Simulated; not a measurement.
Given:

LiF:
```cif
data_F4Li4
_chemical_formula_sum 'F4 Li4'
_space_group_name_H-M_alt 'F-43m'
_space_group_IT_number 216
_space_group_name_Hall 'F -4 2 3'
_cell_length_a 4.29028
_cell_length_b 4.29028
_cell_length_c 4.29028
_cell_angle_alpha 90.000
_cell_angle_beta 90.000
_cell_angle_gamma 90.000
loop_
_atom_site_label
_atom_site_type_symbol
_atom_site_symmetry_multiplicity
_atom_site_Wyckoff_symbol
_atom_site_fract_x
_atom_site_fract_y
_atom_site_fract_z
_atom_site_occupancy
F1 F 4 d 0.75000 0.75000 0.75000 1
Li1 Li 4 a 0.00000 0.00000 0.00000 1
```
(The calculation used a cell of 2 atoms; values per cell refer to that cell.)

This is the r²SCAN-relaxed structure.

Q: All from r²SCAN (plane waves, PAW), unless another level is named. Give the Bader charges.

A: F -0.91, Li +0.91 e.

The start of the workflow was typed in or built on a structure type; neither database checked (COD, Materials Project) lists it. It is not the phase usual at ambient conditions (space group No. 225). Symmetry was held in the r²SCAN relaxation; whether a distortion lowers the energy is not shown.

Potentials: the later of the program's two PAW sets.
